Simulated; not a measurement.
Input:

Input:
```yaml
crystal:
  lattice:
    - [-3.6993351473, 3.6993351473, 2.8738673648]
    - [3.6993351473, -3.6993351473, 2.8738673648]
    - [3.6993351473, 3.6993351473, -2.8738673648]
  atoms:
    - { symbol: Pb, position: [0.1603918545, 0.6603918545, 0.8207837091] }
    - { symbol: Pb, position: [0.8396081455, 0.3396081455, 0.1792162909] }
    - { symbol: Pb, position: [0.3396081455, 0.1603918545, 0.5] }
    - { symbol: Pb, position: [0.6603918545, 0.8396081455, 0.5] }
    - { symbol: Au, position: [0.75, 0.75, 0.0] }
    - { symbol: Au, position: [0.25, 0.25, 0.0] }
kpoints:
  mp_grid: { grid: [9, 9, 9] }
  band_path:
    path:
      - [[0.0, 0.0, 0.0], [0.0, 0.0, 0.5], [-0.5, 0.5, 0.5], [0.0, 0.0, 0.0], [0.4008780604, 0.4008780604, -0.4008780604]]  # Γ-X-M-Γ-Z
      - [[-0.4008780604, 0.5991219396, 0.4008780604], [-0.5, 0.5, 0.5]]  # Z_0-M
      - [[0.0, 0.0, 0.5], [0.25, 0.25, 0.25], [0.0, 0.5, 0.0], [0.0, 0.0, 0.0]]  # X-P-N-Γ
    npoints: 14
hamiltonian:
  xc: r2scan
  pseudopotentials: { kind: paw }
scf:
  n_extra_bands: 12
  convergence: { dr2_threshold: 0.0000000001 }
  occupations: { method: gaussian, width: 0.1 }
checkpoint: { write: metal.run }
output:
  forces: true
  stress: true
  eigenvalues: true
  cutoff_correction: 700 eV
  dos:
    e_range: [-15.0, 12.0]
    de: 0.05
    nscf_kmesh: { grid: [14, 14, 14] }
    projected: { site_lists: { cell: [Au, Pb] } }
```

Output (shortened):

```
Pseudopotential: Pb, paw, valence charge 14
Pseudopotential: Au, paw, valence charge 19
Functional definition: r2SCAN
Crystal: 6 atoms, lattice volume = 157.316 Å³
Basis set: ecut = 500 eV, 3967 PW (Γ), exchange–correlation on 180×180×180 points (64 copies of the dense FFT grid, shifted against one another)
Bands: 59, of which v1, the nominal top of the filled ones, is band 47 counted from 1 (46 counted from 0)
Symmetry: 16 space group operations
Space group: I4/mcm (ITA 140), of the structure as read, at distance tolerance 5.4e-5 Å
k-points: 75 of 729
SCF iter   1: F=—  HF=-74010.970258 eV  |F-HF|=—  |Δ(HF+E_count)|=         —  Δρ=1.00e-2  dr2=2.28e-1  dr2_τ=2.21e-2  ethr=1.77e-3  ⟨swp⟩=9.3  Hψ=20130  notcnv=0  defer=125
preconditioner: auto → Kerker (q_TF=auto, 2.504 Å⁻¹)
SCF iter   2: F=—  HF=-74010.947801 eV  |F-HF|=—  |Δ(HF+E_count)|=   2.25e-2  Δρ=3.92e-3  dr2=3.81e-2  dr2_τ=4.01e-3  ethr=2.43e-4  ⟨swp⟩=2.0  Hψ=6728  notcnv=0  defer=199
SCF iter   3: F=—  HF=-74010.944115 eV  |F-HF|=—  |Δ(HF+E_count)|=   3.69e-3  Δρ=1.37e-3  dr2=6.00e-3  dr2_τ=1.39e-4  ethr=4.06e-5  ⟨swp⟩=2.9  Hψ=7015  notcnv=0  defer=199
SCF iter   4: F=—  HF=-74010.944582 eV  |F-HF|=—  |Δ(HF+E_count)|=   4.67e-4  Δρ=5.23e-4  dr2=7.82e-4  dr2_τ=1.42e-5  ethr=6.38e-6  ⟨swp⟩=2.9  Hψ=7526  notcnv=0  defer=199
SCF iter   5: F=—  HF=-74010.944726 eV  |F-HF|=—  |Δ(HF+E_count)|=   1.44e-4  Δρ=1.62e-4  dr2=9.04e-5  dr2_τ=3.72e-6  ethr=8.32e-7  ⟨swp⟩=2.0  Hψ=5586  notcnv=0  defer=199
SCF iter   6: F=—  HF=-74010.944758 eV  |F-HF|=—  |Δ(HF+E_count)|=   3.28e-5  Δρ=5.48e-5  dr2=4.63e-6  dr2_τ=8.64e-8  ethr=9.62e-8  ⟨swp⟩=2.0  Hψ=5587  notcnv=0  defer=199
SCF iter   7: F=—  HF=-74010.944717 eV  |F-HF|=—  |Δ(HF+E_count)|=   4.14e-5  Δρ=2.13e-5  dr2=8.83e-7  dr2_τ=2.93e-8  ethr=4.93e-9  ⟨swp⟩=2.0  Hψ=7089  notcnv=0  defer=199
SCF iter   8: F=—  HF=-74010.944717 eV  |F-HF|=—  |Δ(HF+E_count)|=   2.18e-7  Δρ=5.96e-6  dr2=7.07e-8  dr2_τ=1.61e-9  ethr=9.39e-10  ⟨swp⟩=3.0  Hψ=7936  notcnv=0  defer=199
SCF iter  11: F=-74010.944717 eV  HF=-74010.944717 eV  |F-HF|=5.82e-11  |Δ(HF+E_count)|=  3.64e-10  Δρ=1.65e-7  dr2=3.64e-11  dr2_τ=1.45e-12  ethr=1.00e-12  ⟨swp⟩=12.5  Hψ=22056  notcnv=0
SCF 1 converged in 11 iterations: F = -74010.944717 eV  dr2 = 3.64e-11
NSCF: frozen V_eff on 115 k-points
NSCF: frozen V_eff on 244 k-points
SCF converged after 11 iterations
Free energy (F): -74010.944717 eV
Harris-Foulkes:  -74010.944717 eV  (|F-HF|=5.82e-11)
Internal energy: -74010.937364 eV  (E = F + TS)
E sigma→0 (E₀):  -74010.941040 eV
Entropy (-TS):   -0.007354 eV (-1.226 meV/atom)
Estimated correction to a cutoff of 700 eV: -0.003757 eV
Fermi energy:    12.838526 eV
--- Per-component energies (eV) ---
  E_band       = -825.336173
  E_kinetic    = 2364.907162
  E_local      = -9187.720100  (includes V_loc(G=0)·N_el)
  E_nonlocal   = 1550.907728
  E_hartree    = 3840.574181
  E_xc         = -1269.046415
  E_vxc        = -1195.127352  (∫ρ·V_xc dr)
  E_paw        = -61197.050279  (= ΣΔE_a)
  E_vpaw       = -2124.727654  (= ΣTr[D̂ρ^β])
  E_aug_tail   = 0.001541  (compensation charges beyond the density's cutoff)
  E_vtau       = 85.273912  (kinetic-family band-sum trace: ∫τ·v_τ [+ j·A + Jᵃ·Aᵃ] dr)
  E_ewald      = -10117.020545
  E_core_change = 3.509362  (= ΣΔE_core)
  E_smearing   = -0.007354  (= −TS)
  E_closure    = 0.000000  (closes the sum)
  Σ components = -74010.944717   (vs F -74010.944717, Δ=0.00e0)
  [band-id]    e_kinetic+e_local+e_nonlocal+2·e_hartree+e_vxc+e_vpaw+e_augmentation_tail+e_vtau = -825.336400   (vs E_band -825.336173, Δ=-2.27e-4)
--- Forces (eV/Å), atoms counted from 1 ---
  atom   1  Pb    -0.00000081    -0.00000081     0.00000000
  atom   2  Pb     0.00000081     0.00000081     0.00000000
  atom   3  Pb    -0.00000081     0.00000081     0.00000000
  atom   4  Pb     0.00000081    -0.00000081     0.00000000
  atom   5  Au     0.00000000     0.00000000     0.00000000
  atom   6  Au     0.00000000     0.00000000     0.00000000
  max |Σ_I F_I| component: 2.43e-17 eV/Å
--- Stress (GPa, compression-positive) ---
       -0.000950       0.000000       0.000000
        0.000000      -0.000950       0.000000
        0.000000       0.000000       0.001139
  P = ⅓ Tr σ = -0.0003 GPa (-0.003 kbar)
--- Band table (eV; the first three rows and the last of 75) ---
  k-point 0: bands = ["-95.0805", "-95.0757", "-45.9963", "-45.9341", "-45.9341", "-45.9226", "-45.9226", "-45.8652", "-4.9776", "-4.9442", "-4.9246", "-4.9246", "-4.9113", "-4.9100", "-4.9100", "-4.8909", "-4.8733", "-4.8686", "-4.8227", "-4.7953", …
  k-point 1: bands = ["-95.0805", "-95.0757", "-45.9963", "-45.9341", "-45.9341", "-45.9226", "-45.9226", "-45.8652", "-4.9732", "-4.9637", "-4.9309", "-4.9212", "-4.9206", "-4.9109", "-4.8971", "-4.8885", "-4.8741", "-4.8553", "-4.8250", "-4.8128", …
  k-point 2: bands = ["-95.0805", "-95.0757", "-45.9963", "-45.9341", "-45.9341", "-45.9226", "-45.9226", "-45.8652", "-4.9853", "-4.9609", "-4.9598", "-4.9209", "-4.9130", "-4.9112", "-4.9075", "-4.8799", "-4.8606", "-4.8363", "-4.8332", "-4.8282", …
  k-point 74: bands = ["-95.0805", "-95.0757", "-45.9963", "-45.9341", "-45.9341", "-45.9226", "-45.9226", "-45.8652", "-5.0277", "-4.9906", "-4.9820", "-4.9241", "-4.9003", "-4.8943", "-4.8898", "-4.8875", "-4.8579", "-4.8574", "-4.8526", "-4.8322", …
```

Cost: roughly 2.9 core-minutes on shared cores.

The first step of the workflow began from a Materials Project structure, measured or hypothetical; the Crystallography Open Database files this formula in space group No. 140, but the cells were not matched. Its standing as an ambient phase is unchecked. The r²SCAN relaxation kept the symmetry of its start; its stability against distortions is not shown here. Spin–orbit coupling is left out wherever it is not named.

Potentials: the later of the program's two PAW sets.

The program is a plane-wave DFT code.
